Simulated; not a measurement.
HfTe2 in space group R-3m (No. 166; Hf on 3a, Te on 6c) at seven volumes, the unnamed program at the LDA level (PAW), shape and atoms relaxed at each. One row is withheld.

```
V (Å³/atom)  P (GPa)
-----------  -------
26.349          3.77
27.218             ?
28.086          0.95
28.955          0.00
29.824         -0.70
30.692         -1.14
31.561         -1.34
```

Problem. Fit the shown pressures and predict the withheld one.

Solution. P = (3/2)B₀(x^(7/2) − x^(5/2))[1 + (3/4)(B′ − 4)(x − 1)] with x = (V₀/V)^(2/3). Least squares on the six rows gives V₀ = 28.948 Å³/atom, B₀ = 25.7 GPa, B′ = 10.15. At V = 27.218, x = 1.0419 and P = 2.14 GPa. The run itself gave 2.21 GPa.

The cell is a constructed one: a structure type filled with these elements; neither database checked (COD, Materials Project) lists it. Its standing as an ambient phase is unchecked. Symmetry was held in the LDA relaxation; of distortions, only those at the zone centre were tested. The run is not spin-polarised. A crystal of weakly bound layers computed without a dispersion correction: the cell and the soft elastic constants depend strongly on that. Spin–orbit coupling is left out wherever it is not named.

Potentials: the earlier of the program's two PAW sets. The files were generated under PBE; for other functionals the program regenerates the frozen cores, and for LDA and PBEsol the local potential too.
